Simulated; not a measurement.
Li (bcc (W type)), relaxed and computed with several functionals (plane waves, PAW). Much of their spread follows the volume that each gives.

```json
[
 {"functional": "PBEsol", "V (Å³/atom)": "20.25", "B₀ by P(V) fit (GPa)": "13.7"},
 {"functional": "PBE", "V (Å³/atom)": "20.27", "B₀ by P(V) fit (GPa)": "?"},
 {"functional": "r²SCAN+D4", "V (Å³/atom)": "20.94", "B₀ by P(V) fit (GPa)": "13.2"},
 {"functional": "LDA", "V (Å³/atom)": "19.00", "B₀ by P(V) fit (GPa)": "15.1"},
 {"functional": "PBE+D3(BJ)", "V (Å³/atom)": "18.33", "B₀ by P(V) fit (GPa)": "15.6"},
 {"functional": "r²SCAN", "V (Å³/atom)": "21.02", "B₀ by P(V) fit (GPa)": "13.1"}
]
```

Task: Fit a straight line to ln B₀ against ln V and predict the withheld value.

Result: Least squares on the 5 shown rows: ln B₀ = -1.31 × ln V + (6.563), with a scatter of 1 %. For PBE this gives 13.7. The run itself gave 13.9, slightly above the line.

All cells were relaxed under the symmetry of their starts (and spin orders); stability against distortions was not tested throughout.

Potentials: the later of the program's two PAW sets.

The program is a plane-wave DFT code.
